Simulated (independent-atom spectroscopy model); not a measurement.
Simulated microprobe data: single-scattering Monte Carlo (8000 tracks, Dirac elastic cross sections, Joy-Luo stopping), k-ratios against notional pure-element standards, absorption on the way out, no fluorescence or Coster-Kronig feeding. H to Be give no line.

Question: At 25 keV and take-off angle 52.5° a compound of density 7.913 g/cm³ gives the k-ratios Gd Lα 0.330, Al Kα 0.0189, Cu Kα 0.572. It holds only these elements. What is its simplest formula?

Answer: The composition follows by iterating the matrix correction: GdAlCu₄, with mass fractions Gd 35.9 %, Al 6.2 %, Cu 58.0 %. The matrix corrections, mass fraction over k-ratio, are Gd 1.09, Al 3.26, Cu 1.01; the escaping fractions of the generated X-rays are Gd 0.94, Al 0.22, Cu 0.93.

Run: 1.1 s of CPU time on 1 thread of Intel(R) Xeon(R) Processor @ 2.60GHz (shared host), peak memory 0.87 GiB. The time includes the standards where they had not yet been cached.
